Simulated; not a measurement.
ScBRh3:
Space group Pm-3m (No. 221); a = b = c = 4.118 Å, α = β = γ = 90.00°

```tsv
atom	site	symmetry	x	y	z
Sc	1a	m-3m	0.0000	0.0000	0.0000
B	1b	m-3m	0.5000	0.5000	0.5000
Rh	3c	4/mm.m	0.0000	0.5000	0.5000
```

Relaxed with PBE.

**Question.** Decompose the optical modes at the zone centre into irreducible representations, and say which are infrared and Raman allowed.

**Answer.** Point group m-3m: Γ_opt = 3T1u + T2u. Infrared: T1u. Raman: none.

**Question.** Assign frequencies (DFPT, PBE (plane waves, PAW)).

**Answer.** T1u 129, T2u 134, T1u 178, T1u 559 cm⁻¹.

The workflow started from a Materials Project entry (that database holds measured and hypothetical structures alike); the Crystallography Open Database files this formula in space group No. 221, but the cells were not matched. Whether it is the stable phase at ambient conditions was not checked. The PBE relaxation kept the symmetry of its start; of distortions, only those at the zone centre were tested. The run is not spin-polarised. As this level gives no gap, phonon frequencies hold no LO–TO term and depend on the k-mesh and smearing (Fermi–Dirac, 0.1 eV here).

Potentials: the later of the program's two PAW sets.
